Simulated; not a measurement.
Input:

TaAs:
```xyz
2
Lattice="3.1789 0.0000 0.0000 0.0000 3.1789 0.0000 0.0000 0.0000 3.1789" Properties=species:S:1:pos:R:3 pbc="T T T"
Ta     0.0000     0.0000     0.0000
As     1.5895     1.5895     1.5895
```

This is the PBEsol-relaxed structure.

Q: All from PBEsol in a plane-wave PAW code, unless another level is named. Give the electronic character.

A: metallic (no gap).

Q: Next, the formation energy from the elements (no fitted shifts)?

A: -0.35 eV/atom.

Q: And the density of states at the Fermi level?

A: 0.34 states/eV per atom (mean over ±0.08 eV).

Q: What about the gap with spin–orbit coupling?

A: none (metallic).

Space group Pm-3m (CsCl type). A made-up cell: these elements were put on the sites of a structure type; neither database checked (COD, Materials Project) lists it. It is not the phase usual at ambient conditions (space group No. 109). The cell was relaxed with PBEsol under the symmetry of its start; of distortions, only those at the zone centre were tested. The run is not spin-polarised. The references are the lowest solids computed at this level, not always the standard phases. Scalar-relativistic: spin–orbit coupling is off unless named, which matters more the heavier the elements.

Potentials: the earlier of the program's two PAW sets. The files were generated under PBE; for other functionals the program regenerates the frozen cores, and for LDA and PBEsol the local potential too.
